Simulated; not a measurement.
ZrS2:
```
ZrS2
1.0
    3.68035     0.00000     0.00000
   -1.84018     3.18728     0.00000
    0.00000     0.00000     5.93347
Zr S
1 2
Direct
  0.00000   0.00000   0.00000
  0.33333   0.66667   0.24241
  0.66667   0.33333   0.75759
```

Tensor components refer to the Cartesian frame of this cell.

**Question.** Give the high-frequency dielectric tensor and the Born effective charge tensors of the independent atoms from DFPT, r²SCAN+D4 (plane waves, PAW).

**Answer.** 
ε∞:
```
9.42  0.00  0.00
0.00  9.42  0.00
0.00  0.00  4.83
```
Z* of atom 1 (Zr), rows: field, columns: displacement, in e:
```
6.75  0.00  0.00
0.00  6.75  0.00
0.00  0.00  1.91
```
Z* of atom 2 (S), rows: field, columns: displacement, in e:
```
-3.37   0.00   0.00
 0.00  -3.37   0.00
 0.00   0.00  -0.96
```

Static charges for comparison (Bader): Zr1 +2.20, S2 -1.10 e. Born charges measure polarisation by displacement and can exceed these by far.

Space group P-3m1 (CdI2 type). The r²SCAN+D4 relaxation kept the symmetry of its start; phonons on a q-mesh show no instability. No spin polarisation was allowed. Spin–orbit coupling is left out wherever it is not named.

Potentials: the later of the program's two PAW sets.
